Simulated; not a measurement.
# EuCd3 (AuCu3-type structure)

Computed with an electronic-structure code (plane waves, PAW, 420 eV cutoff): PBE, scalar-relativistic, collinear spin, 8×8×8 k-mesh, Gaussian smearing of 0.05 eV; PAW files: the program's generated set soft_2.

```cif
data_structure
_symmetry_space_group_name_H-M 'P 1'
_symmetry_Int_Tables_number 1
_cell_length_a 4.7586
_cell_length_b 4.7586
_cell_length_c 4.7586
_cell_angle_alpha 90.000
_cell_angle_beta 90.000
_cell_angle_gamma 90.000
_cell_volume 107.76
loop_
_atom_site_label
_atom_site_type_symbol
_atom_site_fract_x
_atom_site_fract_y
_atom_site_fract_z
_atom_site_occupancy
Eu1 Eu 0.00000 0.00000 0.00000 1
Cd1 Cd 0.00000 0.50000 0.50000 1
Cd2 Cd 0.50000 0.50000 0.00000 1
Cd3 Cd 0.50000 0.00000 0.50000 1
```

The start was a prototype's sites filled with these elements, not a measured cell.

Magnetic state: ferromagnetic, site spin moments Eu 6.88; Cd 0.05 μB.

The cell above was scaled in volume, its shape and atoms being fixed by the lattice's symmetry. Energies are counted from the cell above.

Cell and atoms are those of this level's equilibrium.

```tsv
V (Å³/atom)	ΔE (meV/atom)	P (GPa)	largest moment (μB)
25.46	10.3	2.3	6.86
25.86	5.4	1.6	6.87
26.40	1.4	0.8	6.87
26.94	0.0	0.0	6.88
27.48	1.0	-0.6	6.89
28.02	4.0	-1.2	6.90
28.83	?	?	?
29.63	22.9	-2.5	6.92
```

Problem. Fill in the withheld row.

Solution. ΔE (meV/atom): 11.8, P (GPa): -1.9, largest moment (μB): 6.91.

Problem. What do the points give for the equilibrium volume, the bulk modulus and its pressure derivative (third-order Birch–Murnaghan)?

Solution. V0 = 26.98 Å³/atom, B0 = 34 GPa, B0′ = 5.3.

B0·V0 = 34.2 GPa × 26.98 Å³ = 5.76 eV/atom sets the scale: near the minimum ΔE ≈ ½ B0 V0 x², with x = V/V0 − 1, and a pressure of 0.3 GPa squeezes the volume by about 1 %. At the ends of the curve: x = −5.6 % predicts 9.1 meV/atom and the run gives 10.3; x = +9.8 % predicts 28.0 meV/atom and the run gives 22.9. Compression costs more and expansion less than the parabola says, since the crystal stiffens as it shrinks; B0′ measures that.

Without a U the 4f levels of Eu lie too near the Fermi level, so their share of the states there, and what hangs on it, is overstated. No spin–orbit coupling, a notable omission for heavy elements. The run wasn't fully tested for a lower electronic state. Site moments are of spin, integrated over atomic spheres. The moments were started parallel, and the real magnetic order may be another. The run is a metal.

Run times: 8 of the runs behind this (inputs of 4 atoms) needed 13 to 47 s of wall time each (median 16 s), on 2 threads of Arm Neoverse V2. Launch command: `dft run input.yaml --threads 2 --pin off --max-ram 2662MiB --backend cpu --events-out ev --progress --plain --runs-dir out`. The hosts were shared, and the program was a development build.
